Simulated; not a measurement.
**MnFe₄, before and after**

Recipe of this trial structure of MnFe₄: random cell by space group and Wyckoff sites (R-3m, No. 166). Lengths were set from tabulated atomic sizes, so they are only a guess.

start.xyz

```xyz
5
Lattice="2.0211 1.1669 4.6237 -2.0211 1.1669 4.6237 0.0000 -2.3338 4.6237" Properties=species:S:1:pos:R:3 pbc="T T T"
Mn    0.0000    0.0000    0.0000
Fe    0.0000   -1.1669    2.3118
Fe    1.0106    0.5835    2.3118
Fe   -1.0106    0.5835    2.3118
Fe    0.0000    0.0000    6.9355
```

All numbers below come from DFT PBE, scalar-relativistic, plane waves, PAW. Cutoff 420 eV, Gaussian smearing, Γ-centred meshes. Cell and atoms relax first on a coarse mesh and then on a finer one. In between, the cell is made exact in the group found at 0.06 Å. In metals the finer mesh still leaves noise of several meV/atom or more. The steps can't lower the symmetry of their start. Collinear spin, starting moments Mn 4.0; Fe 4.0 (×4) μB.

end.xyz

```xyz
5
Lattice="2.3911 1.3805 4.0872 -2.3911 1.3805 4.0872 0.0000 -2.7610 4.0872" Properties=species:S:1:pos:R:3 pbc="T T T"
Mn    0.0000    0.0000    0.0000
Fe    0.0000   -1.3805    2.0436
Fe    1.1955    0.6902    2.0436
Fe   -1.1955    0.6902    2.0436
Fe    0.0000    0.0000    6.1308
```

The symmetry stays R-3m (No. 166). The volume per atom grows by 23.7 %, from 13.1 to 16.2 Å³. The shortest distance goes from 2.02 Å (Fe–Fe) to 2.39 Å (Fe–Fe). The ratio c/a of the conventional cell changes by a factor of 0.75. The energy falls by about 1.3 eV/atom (the start's value is from the coarse mesh).

```json
{"Volume per atom": "16.19 Å³", "Density": "5.71 g/cm³", "Energy over the elements": "+0.95 eV/atom", "Gap on the 12×12×12 mesh of the 5-atom cell": "0 eV (a metal)", "Net moment per atom": "0.84 μB", "Moment by site": "Mn 3.5; Fe -1.8 (×3), -2.5 μB"}
```

The zero of energy is the elements' standard structures at the same level; no fitted shifts are applied. The separate elements lie lower, so it is unstable against them.

The last run used collinear spin and Gaussian smearing of 0.10 eV. The magnetic state reached may not be the lowest. Symmetry constrained the relaxation, so the result can be a saddle point. Site moments count only spheres around the atoms; the net moment includes the space between them.

Wall-clock times with 5 atoms in the input, where recorded: PBE single point, 4.7 s; PBE cell relaxation (2 runs), 38 s to 1.9 min each. They ran on 4 threads of Intel Xeon 6975P-C (Granite Rapids). Launch command: `dft run input.yaml --threads 4 --pin off --max-ram 8192MiB --backend cpu --events-out ev --progress --plain --runs-dir out`. This isn't a like-for-like benchmark. The hosts were shared, so the times are rough. The program was a development build.
